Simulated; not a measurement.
Rb₂WCl₆ in space group Fm-3m (No. 225; W on 4a, Rb on 8c, Cl on 24e) at seven volumes, LDA (plane waves, PAW), atoms relaxed at each in a fixed cubic cell. One row is withheld.

```json
[
 {"V (Å³/atom)": "21.965", "P (GPa)": "3.23"},
 {"V (Å³/atom)": "22.689", "P (GPa)": "1.92"},
 {"V (Å³/atom)": "23.413", "P (GPa)": "0.84"},
 {"V (Å³/atom)": "24.137", "P (GPa)": "0.01"},
 {"V (Å³/atom)": "24.861", "P (GPa)": "-0.64"},
 {"V (Å³/atom)": "25.585", "P (GPa)": "?"},
 {"V (Å³/atom)": "26.310", "P (GPa)": "-1.54"}
]
```

Q: Fit the shown pressures and predict the withheld one.

A: P = (3/2)B₀(x^(7/2) − x^(5/2))[1 + (3/4)(B′ − 4)(x − 1)] with x = (V₀/V)^(2/3). Least squares on the six rows gives V₀ = 24.150 Å³/atom, B₀ = 24.5 GPa, B′ = 7.09. At V = 25.585, x = 0.9622 and P = -1.15 GPa. The run itself gave -1.16 GPa.

The workflow started from an entry of the Crystallography Open Database (COD, 293 K). Its standing as an ambient phase is unchecked. Symmetry was held in the LDA relaxation; of distortions, only those at the zone centre were tested. No spin polarisation was allowed, though W⁴⁺ (5d²) is open-shell and can carry a moment. Scalar-relativistic: spin–orbit coupling is off unless named, which matters more the heavier the elements.

Potentials: the later of the program's two PAW sets.
